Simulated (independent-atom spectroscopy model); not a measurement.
## Photoelectron survey of Bi₂Ir₂O₇

Material: Bi₂Ir₂O₇, density 10.972 g/cm³ (from a DFT-relaxed cell). Peak areas are calculated for a homogeneous solid (computed cross sections, dipole angular factors, TPP-2M paths, tabulated binding energies of the elements, no chemical shifts). The TPP-2M gap parameter is set to 0, which shortens the paths if the solid is an insulator. Listed are full shells bound by more than 14 eV, with kinetic energy above 150 eV and area above 1 % of the strongest (a doublet is listed only if both partners pass the cuts on binding and kinetic energy, and then whole if its stronger partner passes 1 %); Auger lines and the 2s levels of N, O and F are left out, and shallow levels are bands in real solids.

Conditions: photon energy 1253.6 eV, 54.7° between source and analyser.

| binding energy (eV) | assignment | relative intensity |
| --- | --- | --- |
| 23.8 | Bi 5d5/2 | 11.4 |
| 26.9 | Bi 5d3/2 | 7.9 |
| 48.0 | Ir 5p3/2 | 6.2 |
| 60.8 | Ir 4f7/2 | 61.3 |
| 63.0 | Ir 5p1/2 | 2.5 |
| 63.8 | Ir 4f5/2 | 48.0 |
| 92.6 | Bi 5p3/2 | 8.6 |
| 95.2 | Ir 5s | 2.7 |
| 119.0 | Bi 5p1/2 | 3.1 |
| 157.0 | Bi 4f7/2 | 100.0 |
| 159.3 | Bi 5s | 3.2 |
| 162.3 | Bi 4f5/2 | 77.9 |
| 296.3 | Ir 4d5/2 | 58.5 |
| 311.9 | Ir 4d3/2 | 39.2 |
| 440.1 | Bi 4d5/2 | 62.6 |
| 464.0 | Bi 4d3/2 | 40.8 |
| 495.8 | Ir 4p3/2 | 24.5 |
| 532.0 | O 1s | 53.3 |
| 577.8 | Ir 4p1/2 | 8.0 |
| 678.8 | Bi 4p3/2 | 23.2 |
| 691.1 | Ir 4s | 6.6 |
| 805.2 | Bi 4p1/2 | 5.7 |
| 939.0 | Bi 4s | 4.7 |

Question: How do the shares of the listed intensity compare with the atomic fractions?

Answer: Bi: 52.9 % of the intensity, 18.2 % of the atoms; Ir: 39.0 % of the intensity, 18.2 % of the atoms; O: 8.1 % of the intensity, 63.6 % of the atoms. Subshell cross sections and mean free paths differ from peak to peak.
